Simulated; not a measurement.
A run. Input:

Input:
```yaml
crystal:
  lattice:
    - [-2.7067468617, 4.7753896796, 2.7634045766]
    - [2.7067468617, -4.7753896796, 2.7634045766]
    - [2.7067468617, 4.7753896796, -2.7634045766]
  atoms:
    - { symbol: S, position: [0.1194017664, 0.2167934897, 0.3361952561] }
    - { symbol: S, position: [0.8805982336, 0.7832065103, 0.6638047439] }
    - { symbol: S, position: [0.6194017664, 0.2832065103, 0.9026082767] }
    - { symbol: S, position: [0.3805982336, 0.7167934897, 0.0973917233] }
    - { symbol: Si, position: [0.75, 0.75, 0.0] }
    - { symbol: Si, position: [0.25, 0.25, 0.0] }
kpoints:
  mp_grid: { grid: [7, 7, 7] }
  band_path:
    path:
      - [[0.0, 0.0, 0.0], [0.5, -0.5, 0.5], [0.3303188829, -0.3303188829, 0.6696811171]]  # Γ-X-F_0
      - [[-0.3303188829, 0.3303188829, 0.3303188829], [0.0, 0.0, 0.0], [0.3337165496, 0.3337165496, -0.3337165496]]  # Σ_0-Γ-Λ_0
      - [[0.6662834504, -0.3337165496, 0.3337165496], [0.5, -0.5, 0.5]]  # G_0-X
      - [[0.0, 0.0, 0.0], [0.0, 0.5, 0.0], [0.25, 0.25, 0.25], [0.5, 0.0, 0.0], [0.0, 0.0, 0.0], [0.0, 0.0, 0.5], [0.25, 0.25, 0.25]]  # Γ-R-W-S-Γ-T-W
      - [VBM, CBM]
    npoints: 10
basis: { xc_grid: 2 }
hamiltonian:
  xc: pbe
  dispersion: d3bj
  pseudopotentials: { kind: paw }
scf:
  n_extra_bands: 12
  convergence: { dr2_threshold: 0.0000000001 }
  occupations: { method: fixed }
checkpoint: { write: static.run }
output:
  forces: true
  stress: true
  eigenvalues: true
  cutoff_correction: 700 eV
  dos:
    e_range: [-15.0, 12.0]
    de: 0.05
    nscf_kmesh: { grid: [11, 11, 11] }
    projected: { site_lists: { cell: [S, Si] } }
```

Output (shortened):

```
Pseudopotential: S, paw, valence charge 6
Pseudopotential: Si, paw, valence charge 4
Functional definition: PBE
Crystal: 6 atoms, lattice volume = 142.877 Å³
Basis set: ecut = 420 eV, 2771 PW (Γ), exchange–correlation on 90×90×90 points (8 copies of the dense FFT grid, shifted against one another)
Bands: 28, of which v1, the nominal top of the filled ones, is band 16 counted from 1 (15 counted from 0)
Symmetry: 8 space group operations
Space group: Ibam (ITA 72), of the structure as read, at distance tolerance 5.2e-5 Å
k-points: 64 of 343
SCF iter   1: F=—  HF=-4885.243447 eV  |F-HF|=—  |Δ(HF+E_count)|=         —  Δρ=1.18e-3  dr2=1.14e-3  ethr=1.77e-3  ⟨swp⟩=4.8  Hψ=8254  notcnv=0  defer=631
preconditioner: auto → Resta (q_TF=auto, 2.126 Å⁻¹)
SCF iter   2: F=—  HF=-4885.240574 eV  |F-HF|=—  |Δ(HF+E_count)|=   2.87e-3  Δρ=6.87e-4  dr2=5.53e-4  ethr=3.55e-6  ⟨swp⟩=2.0  Hψ=3362  notcnv=0  defer=640
SCF iter   3: F=—  HF=-4885.241323 eV  |F-HF|=—  |Δ(HF+E_count)|=   7.49e-4  Δρ=2.31e-4  dr2=1.13e-4  ethr=1.73e-6  ⟨swp⟩=2.0  Hψ=2309  notcnv=0  defer=640
SCF iter   4: F=—  HF=-4885.241384 eV  |F-HF|=—  |Δ(HF+E_count)|=   6.09e-5  Δρ=8.43e-5  dr2=1.60e-5  ethr=3.52e-7  ⟨swp⟩=2.3  Hψ=2362  notcnv=0  defer=499
SCF iter   5: F=—  HF=-4885.241395 eV  |F-HF|=—  |Δ(HF+E_count)|=   1.15e-5  Δρ=2.23e-5  dr2=1.82e-6  ethr=4.98e-8  ⟨swp⟩=2.0  Hψ=2139  notcnv=0  defer=399
SCF iter   6: F=—  HF=-4885.241469 eV  |F-HF|=—  |Δ(HF+E_count)|=   7.39e-5  Δρ=4.54e-6  dr2=5.89e-8  ethr=5.68e-9  ⟨swp⟩=2.1  Hψ=2163  notcnv=0  defer=357
SCF iter   7: F=—  HF=-4885.241469 eV  |F-HF|=—  |Δ(HF+E_count)|=   1.89e-8  Δρ=5.84e-7  dr2=9.65e-10  ethr=1.84e-10  ⟨swp⟩=2.0  Hψ=2268  notcnv=0  defer=358
SCF iter   8: F=-4885.241469 eV  HF=-4885.241469 eV  |F-HF|=1.27e-11  |Δ(HF+E_count)|=  5.88e-10  Δρ=1.67e-7  dr2=8.39e-11  ethr=1.00e-12  ⟨swp⟩=13.9  Hψ=12453  notcnv=0
SCF 1 converged in 8 iterations: F = -4885.241469 eV  dr2 = 8.39e-11
NSCF: frozen V_eff on 46 k-points
NSCF: frozen V_eff on 46 k-points
NSCF: frozen V_eff on 46 k-points
NSCF: frozen V_eff on 46 k-points
NSCF: frozen V_eff on 7 k-points
NSCF: frozen V_eff on 4 k-points
NSCF: frozen V_eff on 16 k-points
NSCF: frozen V_eff on 8 k-points
NSCF: frozen V_eff on 10 k-points
NSCF: frozen V_eff on 8 k-points
NSCF: frozen V_eff on 10 k-points
NSCF: frozen V_eff on 2 k-points
NSCF: frozen V_eff on 6 k-points
NSCF: frozen V_eff on 6 k-points
NSCF: frozen V_eff on 125 k-points
NSCF: frozen V_eff on 216 k-points
SCF converged after 8 iterations
Free energy (F): -4885.241469 eV
Harris-Foulkes:  -4885.241469 eV  (|F-HF|=1.27e-11)
Internal energy: -4885.241469 eV  (E = F + TS)
E sigma→0 (E₀):  -4885.241469 eV
Estimated correction to a cutoff of 700 eV: -0.001528 eV
Fermi energy:    3.302863 eV
--- Per-component energies (eV) ---
  E_band       = -72.090861
  E_kinetic    = 513.898759
  E_local      = -794.919906  (includes V_loc(G=0)·N_el)
  E_nonlocal   = 163.982630
  E_hartree    = 257.398044
  E_xc         = -500.201665
  E_vxc        = -444.893657  (∫ρ·V_xc dr)
  E_paw        = -3426.846623  (= ΣΔE_a)
  E_vpaw       = -24.954867  (= ΣTr[D̂ρ^β])
  E_aug_tail   = 0.000018  (compensation charges beyond the density's cutoff)
  E_ewald      = -1097.074771
  E_disp       = -1.477955  (pairwise vdW)
  E_smearing   =  0.000000  (= −TS)
  E_closure    = 0.000000  (closes the sum)
  Σ components = -4885.241469   (vs F -4885.241469, Δ=0.00e0)
  [band-id]    e_kinetic+e_local+e_nonlocal+2·e_hartree+e_vxc+e_vpaw+e_augmentation_tail = -72.090934   (vs E_band -72.090861, Δ=-7.26e-5)
--- Forces (eV/Å), atoms counted from 1 ---
  atom   1  S     -0.00068023    -0.00021290     0.00000000
  atom   2  S      0.00068023     0.00021290     0.00000000
  atom   3  S      0.00068023    -0.00021290     0.00000000
  atom   4  S     -0.00068023     0.00021290     0.00000000
  atom   5  Si     0.00000000     0.00000000     0.00000000
  atom   6  Si     0.00000000     0.00000000     0.00000000
  max |Σ_I F_I| component: 0.00e0 eV/Å
--- Stress (GPa, compression-positive) ---
       -0.006355       0.000000       0.000000
        0.000000       0.003346       0.000000
        0.000000       0.000000       0.003270
  P = ⅓ Tr σ = 0.0001 GPa (0.001 kbar)
--- Band table (eV; the first three rows and the last of 64) ---
  k-point 0: bands = ["-11.3836", "-9.2411", "-8.7064", "-8.5527", "-4.2645", "-2.7912", "-1.5137", "-0.7381", "-0.4874", "0.3530", "0.3636", "1.1951", "1.6809", "2.5556", "2.6064", "2.6387", "6.6457", "7.0655", "7.2349", "8.7607", "9.2417", "9.4939", …
  k-point 1: bands = ["-11.3541", "-9.2444", "-8.7404", "-8.5868", "-4.2680", "-2.7152", "-1.5421", "-0.6841", "-0.5111", "0.3145", "0.4186", "1.3640", "1.6310", "2.2277", "2.5210", "2.8226", "6.8496", "7.1565", "7.5032", "8.5676", "9.0355", "9.2776", …
  k-point 2: bands = ["-11.2838", "-9.2495", "-8.8377", "-8.6482", "-4.2751", "-2.5342", "-1.5787", "-0.6744", "-0.4337", "0.2185", "0.6505", "1.5006", "1.5280", "1.6902", "2.4565", "3.0811", "7.2602", "7.4218", "7.9627", "8.1779", "8.6357", "9.1328", …
  k-point 63: bands = ["-11.1868", "-9.2911", "-8.9459", "-8.7543", "-4.4137", "-2.2425", "-1.2347", "-0.3242", "-0.1660", "0.8939", "0.9898", "1.0410", "1.0821", "1.3280", "2.1109", "3.0303", "6.0758", "7.0276", "7.5169", "8.2638", "8.5213", "9.1023", …
```

Cost: about 100 core-seconds (a rough figure) on shared cores.

Symmetry was held in the PBE+D3(BJ) relaxation.

Potentials: the later of the program's two PAW sets.

The program is a plane-wave DFT code.
